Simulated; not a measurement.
MoGe2N4:
```yaml
crystal:
  lattice:
    - [2.99256, 0.00000, 0.00000]
    - [-1.49628, 2.59164, 0.00000]
    - [0.00000, 0.00000, 41.00000]
  atoms:
    - { symbol: N, position: [0.33333, 0.66667, 0.41083] }
    - { symbol: Ge, position: [0.66667, 0.33333, 0.42533] }
    - { symbol: N, position: [0.66667, 0.33333, 0.47049] }
    - { symbol: Mo, position: [0.00000, 0.00000, 0.50000] }
    - { symbol: N, position: [0.66667, 0.33333, 0.52951] }
    - { symbol: Ge, position: [0.66667, 0.33333, 0.57467] }
    - { symbol: N, position: [0.33333, 0.66667, 0.58917] }
```
Free-standing layer in the xy plane with vacuum along z and no interaction between images.

Relaxed with r²SCAN+D4.

Task: All from plane-wave PAW r²SCAN+D4, unless another level is named. Give the gap with spin–orbit coupling.

Result: 1.10 eV.

Task: Next, the ionisation potential (Kohn–Sham)?

Result: 5.55 eV.

Task: Predict the conduction-band minimum.

Result: at K.

Task: Next, the valence-band maximum?

Result: on the Γ–M line, 8 % of the way from Γ. That is one step of the 24 × 24 k-mesh, so the maximum lies near Γ but its exact place and direction are rough.

Space group P-6m2 (MA2Z4 (prismatic core, outer Z over the empty site)-type). The layer was typed in or built on a layer type; whether it exists free-standing was not checked. The r²SCAN+D4 relaxation kept the symmetry of its start; its stability against distortions is not shown here. The run is not spin-polarised. Scalar-relativistic: spin–orbit coupling is off unless named, which matters more the heavier the elements.

Potentials: the later of the program's two PAW sets.
